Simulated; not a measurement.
A hypothetical square sheet of separate As₄ tetrahedra, one molecule per cell (P-4m2 in the vacuum cell, 4 atoms; each As bonded to the 3 others of its molecule), is relaxed with PBE in a plane-wave PAW code. What in-plane lattice and thickness result?

a = 6.310 Å; 1.73 Å between the outermost nuclei.

Band gap: 3.07 eV (indirect). Valence-band maximum: at M. Conduction-band minimum: at X. Ionisation potential (Kohn–Sham): 5.73 eV. Electron affinity (Kohn–Sham): 2.66 eV. Electron effective mass, in the valley at X: 4.1 along x, 0.18 along y (mₑ). Hole effective mass, in the valley at M: 1.1 mₑ. Gap with spin–orbit coupling: 3.06 eV.

This is a molecular sheet, not the covalent arsenene layer. Only weak forces act between the molecules, and PBE without a dispersion correction describes these poorly, so the lattice constant is uncertain. Whether the sheet exists free-standing was not checked. Symmetry was held in the PBE relaxation; its stability against distortions is not shown here. Spin–orbit coupling is left out wherever it is not named.

Potentials: the later of the program's two PAW sets.
